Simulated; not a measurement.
A generator proposed this cell of Cd2O3.

```
Cd O
1.0
     3.70667    0.00000    0.00000
    -1.85334    3.21007    0.00000
     0.00000    0.00000    5.80056
Cd O
2 3
Direct
  0.66667 0.33333 0.75214
  0.33333 0.66667 0.24786
  0.66667 0.33333 0.35484
  0.33333 0.66667 0.64516
  0.00000 0.00000 0.00000
```

The calculation used DFT PBE, scalar-relativistic, plane waves, PAW. Plane waves to 420 eV, a k mesh through Γ of 6×6×4 on the computed 5-atom cell and Gaussian smearing (0.10 eV); collinear spin from starting moments 0.0 0.0 1.0 1.0 1.0 μB.

Formation energies are uncorrected and refer to the elements' standard structures at the same level (O₂ as a molecule).

Question: How far from equilibrium is it?

Answer: The pressure is -1.1 GPa (the mean over three directions, positive in compression), the largest force is 0.52 eV/Å, and the energy is −0.40 eV/atom against the elements. The shortest distance is 2.23 Å.

Question: Is it a good guess?

Answer: A good one: relaxing gains under 0.1 eV/atom (the start's value is from the coarse mesh, so the gain is rough) in 11 ionic steps and ends at −0.42 eV/atom on the finer mesh. The symmetry stays P-3m1 (No. 164). The end has the La2O3 (A sesquioxide) type. The volume per atom shrinks by 2.1 %, from 13.8 to 13.5 Å³. The shortest distance goes from 2.23 Å (Cd–O) to 2.21 Å (Cd–O). Conventional cell: a = 3.658 Å, c = 5.829 Å. Cd is surrounded by 3 O at 2.21 Å and 4 O at 2.46–2.51 Å; O on a site of symmetry 3m is surrounded by 3 Cd at 2.21 Å, 1 Cd at 2.46 Å and 6 O at 2.78–2.91 Å; O on a site of symmetry -3m has 6 Cd at 2.51 Å and 6 O at 2.91 Å.

The last run used collinear spin, a 12×12×6 mesh (in the run's order of axes) for its 5-atom cell and Gaussian smearing of 0.10 eV. The magnetic state reached may not be the lowest. The relaxation can't lower the symmetry of the start, and the grade says only how near the guess is to its own end. A structure relaxed within its symmetry needn't be a true minimum. Another cell of Cd2O3 relaxed alike but without spin, in P4/mmm, lies 108 meV/atom lower, so this cell isn't the stable form at this level.

Wall-clock times with 5 atoms in the input, where recorded: PBE single point, 15 s; PBE cell relaxation (3 runs), 1.7 to 3.3 min each. They ran on one thread of Intel Xeon at 2.5 GHz (Skylake/Cascade Lake). Launch command: `dft run input.yaml --threads 1 --pin off --max-ram 2560MiB --backend cpu --events-out ev --progress --plain --runs-dir out`. Each time covers all that its run computed. The hosts were shared with other jobs. The program was a development build.
